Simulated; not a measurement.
# Which starts lead to the lowest RuAuCl4 cell?

Method: DFT PBE, scalar-relativistic, plane waves, PAW. The screen uses 420 eV, coarse Γ-centred meshes (up to 0.6 Å⁻¹ on the start cell), Gaussian smearing of 0.15 eV, tolerances of 0.08 eV/Å and 0.8 GPa and 16 steps at most, with the symmetry of each start kept. Magnetic atoms start with parallel moments. Energies are free energies per atom, good to about 0.1 eV/atom between metallic cells, end volumes are rough, and groups of ends are read at 0.1 Å.

The candidates are structure types from databases with the species swapped and random cells on Wyckoff sites, with guessed sizes. Not shown: 2 further candidates, unfinished, in doubt or set aside.

```csv
#,made from,sites,V start (Å³/atom)
1,KClO4 cell (F-43m),Ru 4a; Au 4b; Cl 16e,24.5
2,MgCu4Sn cell (F-43m),Ru 4d; Au 4a; Cl 16e,22.5
3,random sites (P4/mmm),Ru 1b; Au 1c; Cl 4l,25.6
4,random sites (P4/mmm),"Ru 1d; Au 1a; Cl 1c, 2g, 1b",26.0
5,NaYF4 cell (P4/mmm),Ru 1a; Au 1d; Cl 4i,21.2
6,random sites (P4/mmm),Ru 1d; Au 1a; Cl 4o,24.4
7,random sites (I4/mmm),Ru 2a; Au 2b; Cl 8j,26.6
8,LaNdAl4 cell (F-43m),Ru 4a; Au 4c; Cl 16e,26.7
9,random sites (P-6m2),"Ru 1a; Au 1d; Cl 3j, 1c",30.2
10,random sites (P4/mmm),"Ru 1d; Au 1b; Cl 2h, 1a, 1c",26.6
11,random sites (P6/mmm),Ru 1a; Au 1b; Cl 4h,24.6
12,NbRhO4 cell (Cmmm),"Ru 2a; Au 2c; Cl 4j, 4g",26.2
13,random sites (P-6m2),"Ru 1a; Au 1c; Cl 2i, 2g",28.4
14,random sites (P4/mmm),"Ru 1c; Au 1d; Cl 2g, 2h",25.7
15,HoCo4Ni cell (P-6m2),"Ru 1a; Au 1c; Cl 1e, 3k",26.5
16,HfZrB4 cell (Pmmm),"Ru 1a; Au 1d; Cl 2r, 2t",22.2
17,random sites (P6mm),"Ru 1a; Au 1a; Cl 3c, 1a",27.6
18,NbMoO4 cell (Cmmm),"Ru 2c; Au 2a; Cl 4h, 4i",25.1
19,random sites (P4/mmm),Ru 1a; Au 1d; Cl 4l,29.5
20,random sites (I-4m2),"Ru 2b; Au 2d; Cl 2c, 4f, 2a",26.5
21,random sites (P6/mmm),Ru 1b; Au 1a; Cl 4h,27.2
22,random sites (P-6m2),"Ru 1e; Au 1c; Cl 3k, 1b",27.8
23,random sites (P-43m),Ru 1b; Au 1a; Cl 4e,24.1
```

**Question.** Rank the ends, and say which starts fall together.

**Answer.** The lowest end has space group Cmmm (No. 65) and 25.0 Å³/atom; candidates 12 and 18 both fall into it. The lowest start before relaxing, candidate 18, is one of them.

```csv
#,E start (eV/atom),E end (eV/atom),end group,V end (Å³/atom),finished,same end as
18,0.22,0.00,Cmmm,25.0,yes,-
12,0.26,0.00,Cmmm,24.8,yes,18
23,4.08,0.31,P-43m,29.3,yes,-
5,0.63,0.43,P4/mmm,20.6,yes,-
9,2.92,0.45,P-6m2,32.9,stopped early,-
19,2.93,0.47,P4/mmm,26.0,stopped early,-
16,1.94,0.52,Pmmm,25.8,stopped early,-
10,2.70,0.54,P4/mmm,25.7,stopped early,-
6,10.30,0.55,P4/mmm,27.0,stopped early,-
22,1.58,0.61,P-6m2,33.9,yes,-
4,2.67,0.66,P4/mmm,24.8,yes,-
13,0.77,0.70,P-6m2,28.8,yes,-
14,1.98,0.79,P4/mmm,31.6,yes,-
17,1.82,0.79,P6mm,30.9,yes,-
7,4.91,0.86,I4/mmm,29.2,yes,-
15,1.47,0.93,P-6m2,25.1,stopped early,-
20,1.11,0.95,I-4m2,25.5,yes,-
3,3.98,1.01,P4/mmm,21.5,stopped early,-
11,1.58,1.04,P6/mmm,21.3,yes,-
21,1.39,1.18,P6/mmm,20.6,yes,-
1,8.85,1.25,F-43m,38.7,yes,-
8,1.59,1.51,F-43m,21.7,yes,-
2,1.51,1.51,F-43m,21.9,yes,8
```

Energies count from the lowest end; groups are read at 0.1 Å. Cells stopped early, at the step cap or the time limit, are upper bounds. Ends are matched loosely, so a merged end can be a slightly distorted copy, and ends listed apart can be strained forms of one structure.

Weakly bound directions are ill-defined at this level, which has no dispersion term (Cmmm, P-6m2), and this can change margins and order among such cells. Spin–orbit coupling, which can matter for Au, is left out. Other magnetic orders may lie lower. The runs shown took about 84 CPU minutes on Intel(R) Xeon(R) Processor @ 2.50GHz (Skylake/Cascade Lake), a shared host. Some candidate types were left out of the draw beforehand, so a known form may be missing.
